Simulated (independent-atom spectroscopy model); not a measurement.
**X-ray reflectivity of InP / Pd / La / SrTiO₃ / SiC**

Simulated: specular X-ray reflectivity by Parratt recursion with Névot-Croce roughness and Henke factors; no beam divergence or background; θ is the grazing angle of incidence, not 2θ. Photon energy 10000 eV; layers from the top.

```csv
layer,density (g/cm³),thickness (nm),roughness of its top (nm)
InP,4.73,5.22,0.71
Pd,11.9,4.09,0.22
La,5.41,12.7,0.48
SrTiO₃,4.91,1.78,0.59
SiC,3.21,substrate,0.59
```

(θ (°), log₁₀ R): (0.080, -0.02), (0.110, -0.02), (0.140, -0.03), (0.170, -0.04), (0.200, -0.05), (0.230, -0.08), (0.260, -0.13), (0.290, -0.25), (0.320, -0.41), (0.350, -0.56), (0.380, -0.76), (0.410, -1.01), (0.440, -1.27), (0.470, -1.42), (0.500, -1.47), (0.530, -1.47), (0.560, -1.49), (0.590, -1.57), (0.620, -1.69), (0.650, -1.81), (0.680, -1.93), (0.710, -2.05), (0.740, -2.24), (0.770, -2.53), (0.800, -2.91), (0.830, -3.32), (0.860, -3.63), (0.890, -3.90), (0.920, -4.36), (0.950, -4.53), (0.980, -4.10), (1.010, -3.86), (1.040, -3.77), (1.070, -3.76), (1.100, -3.77), (1.130, -3.77), (1.160, -3.70), (1.190, -3.58), (1.220, -3.45), (1.250, -3.37), (1.280, -3.36), (1.310, -3.41), (1.340, -3.49), (1.370, -3.56), (1.400, -3.60), (1.430, -3.65), (1.460, -3.72), (1.490, -3.85), (1.520, -4.02), (1.550, -4.22)

The reflectivity stays below one half from 0.32° on. Away from its ends the grid shows 1 minimum deeper than 0.02 in log₁₀ R, and log₁₀ R is -4.2 at 1.55°.
